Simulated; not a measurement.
HgI2 (space group P4_2/nmc)

```xyz
6
Lattice="4.4137 0.0000 0.0000 0.0000 4.4137 0.0000 0.0000 0.0000 12.3445" Properties=species:S:1:pos:R:3 pbc="T T T"
Hg     0.0000     0.0000     6.1723
Hg     2.2068     2.2068     0.0000
I      2.2068     0.0000     1.7801
I      2.2068     0.0000     7.9523
I      0.0000     2.2068     4.3922
I      0.0000     2.2068    10.5644
```

The slice is a (001) plane (indices of the conventional cell) through the point (0.500, 0.000, 0.144) (fractional), spanned by u = [100] and v = [010] in vectors of this cell: u (4.41 Å) and v (4.41 Å, at 90° to u). It covers one period; positions are fractions (u, v).

Calculation: PBE-D3(BJ) (plane waves to 420 eV, PAW, scalar-relativistic). k mesh 8×8×3. Near the nuclei the fields are pseudised (PAW); where an atom keeps semicore shells as valence, they peak there. HgI2 was relaxed with its symmetry unable to fall. Spin-orbit coupling is left out, though Hg and I are heavy.

Task: Predict the map of the electron localisation function (ELF) on the slice.

Result: 
```
|xxxxxx55778899999977330000003377999999887755xxxx|
|xxxx446677889999996622000000226699999988776644xx|
|445566777788999988662200000022668899998877776655|
|666677778899999977441100000011447799999988777766|
|777777778899888866331100000011336688889988777777|
|777777888888776644220000000000224466778888887777|
|777777777766553322110000000000112233556677777777|
|666655554433221111000000000000001111223344555566|
|333333222211110000000000000000000000111122223333|
|111111111100000000000000000000000000000011111111|
|111111000000000000000000000000000000000000001111|
|110000000000000000000000000000000000000000000000|
|111111000000000000000000000000000000000000001111|
|111111111100000000000000000000000000000011111111|
|333333222211110000000000000000000000111122223333|
|666655554433221111000000000000001111223344555566|
|777777777766553322110000000000112233556677777777|
|777777888888776644220000000000224466778888887777|
|777777778899888866331100000011336688889988777777|
|666677778899999977441100000011447799999988777766|
|445566777788999988662200000022668899998877776655|
|xxxx446677889999996622000000226699999988776644xx|
|xxxxxx55778899999977330000003377999999887755xxxx|
|xxxxxx44778899999977330000003377999999887744xxxx|
```
Scale: ten equal steps from 0.00 (start of '0') to 0.82 (end of '9'), in the order '0123456789'. Values: electron localisation function (ELF). The map has 24 points along u (two characters each, u = 0 at the left) and 24 along v (v = 0 in the bottom row). Points within 0.5 Å of a nucleus are blanked (x), as the pseudised field means little there.
